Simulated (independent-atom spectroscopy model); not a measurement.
Model calculation of the specular X-ray reflectivity by Parratt recursion with Névot-Croce roughness and Henke factors; no beam divergence or background; θ is the grazing angle of incidence, not 2θ. Photon energy 10000 eV (λ = 1.2398 Å).

Problem. A film of Ir lies on InP (density 4.81 g/cm³, roughness 0.21 nm). What thickness, density and surface roughness give this curve?

| θ (°) | log₁₀ R |
| --- | --- |
| 0.07 | -0.01 |
| 0.09 | -0.01 |
| 0.11 | -0.02 |
| 0.13 | -0.02 |
| 0.15 | -0.02 |
| 0.17 | -0.03 |
| 0.19 | -0.03 |
| 0.21 | -0.03 |
| 0.23 | -0.04 |
| 0.25 | -0.04 |
| 0.27 | -0.05 |
| 0.29 | -0.05 |
| 0.31 | -0.06 |
| 0.33 | -0.07 |
| 0.35 | -0.08 |
| 0.37 | -0.09 |
| 0.39 | -0.11 |
| 0.41 | -0.14 |
| 0.43 | -0.20 |
| 0.45 | -0.35 |
| 0.47 | -0.57 |
| 0.49 | -0.85 |
| 0.51 | -0.97 |
| 0.53 | -0.99 |
| 0.55 | -1.47 |
| 0.57 | -1.36 |
| 0.59 | -1.25 |
| 0.61 | -1.63 |
| 0.63 | -2.03 |
| 0.65 | -1.60 |
| 0.67 | -1.59 |
| 0.69 | -2.05 |
| 0.71 | -2.51 |
| 0.73 | -1.93 |
| 0.75 | -1.84 |
| 0.77 | -2.18 |
| 0.79 | -3.08 |
| 0.81 | -2.42 |
| 0.83 | -2.10 |
| 0.85 | -2.22 |
| 0.87 | -2.86 |
| 0.89 | -3.34 |
| 0.91 | -2.51 |
| 0.93 | -2.36 |
| 0.95 | -2.60 |
| 0.97 | -3.55 |
| 0.99 | -3.35 |
| 1.01 | -2.69 |
| 1.03 | -2.61 |
| 1.05 | -2.92 |

Solution. The curve was made with thickness 32.7 nm, density 20.18 g/cm³ and roughness 0.69 nm. In a fit the fringe spacing fixes the thickness, the fringe contrast, and the critical angle where the film's is the higher one, the density, and the decay at high angle the roughness.
